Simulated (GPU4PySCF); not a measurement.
# C9H16Pt (SMILES C[c-]1cccc1.[CH3][Pt+]([CH3])[CH3]): values from several kinds of calculation

**Molecular properties.** Dipole moment: 1.41 D (PBE/def2-TZVPD, GPU4PySCF) [1]. Dipole moment: 1.42 D (ωB97X-V/def2-TZVPD, GPU4PySCF) [1]. Highest occupied level: -5.15 eV (PBE/def2-TZVPD, GPU4PySCF) [1]. Highest occupied level: -8.31 eV (ωB97X-V/def2-TZVPD, GPU4PySCF) [1]. Mean static polarisability: 153 bohr³ (PBE/def2-TZVPD, GPU4PySCF) [1]. Mean static polarisability: 146 bohr³ (ωB97X-V/def2-TZVPD, GPU4PySCF) [1]. Orbital gap: 3.79 eV (PBE/def2-TZVPD, GPU4PySCF) [1]. Orbital gap: 9.50 eV (ωB97X-V/def2-TZVPD, GPU4PySCF) [1].

[1] gas phase, geometry B3LYP-D3(BJ)/def2-TZVP.

Levels differ between rows, so values are not all on one footing.
